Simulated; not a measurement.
Simulated powder pattern, Cu Kα, λ = 1.54184 Å (kinematic, ideal powder, no thermal factors, no anomalous dispersion; the 30 strongest lines at most, above 1 %, up to 2θ = 90°):

```csv
2θ (°),d (Å),I/Imax (%)
22.98,3.870,39
29.35,3.043,22
37.03,2.427,12
38.16,2.358,100
40.95,2.204,41
41.43,2.180,80
41.94,2.154,8.8
43.01,2.103,4.1
48.40,1.881,51
56.39,1.632,3.9
57.14,1.612,3.7
58.83,1.570,3.5
60.06,1.540,6.5
60.89,1.521,3.1
61.25,1.513,6.1
65.15,1.432,2.6
65.22,1.431,21
65.90,1.417,20
66.72,1.402,2.5
67.53,1.387,2.4
70.48,1.336,16
73.39,1.290,15
74.91,1.268,14
75.88,1.254,6.7
78.09,1.224,12
79.26,1.209,1.6
83.36,1.159,2.8
87.02,1.120,9.6
87.64,1.113,9.5
88.80,1.102,4.6
```

The pattern belongs to a structure relaxed with the unnamed program at the PBE level (PAW).

Which compound is it?
A) Ga2W, Fddd (Ga on 16f, W on 8b)
B) Ga3Mo, I4/mmm (Ga on 2b, Ga on 4d, Mo on 2a)
C) TeW, CsCl type
D) Ga2PN, P3m1 (Ga on 1a, Ga on 1c, P on 1a, N on 1c)

A, Ga2W, Fddd (Ga on 16f, W on 8b)

Give the lattice parameters.

a = 5.015 Å, b = 8.412 Å, c = 8.815 Å.

The start of the workflow was typed in or built on a structure type; neither database checked (COD, Materials Project) lists it. Whether it is the stable phase at ambient conditions was not checked. The cell was relaxed with PBE under the symmetry of its start; its stability against distortions is not shown here. No spin polarisation was allowed. Axis ratios of metals converge slowly with the k-mesh, so a and c are less sure than the volume. Scalar-relativistic: spin–orbit coupling is off unless named, which matters more the heavier the elements.

Potentials: the earlier of the program's two PAW sets.
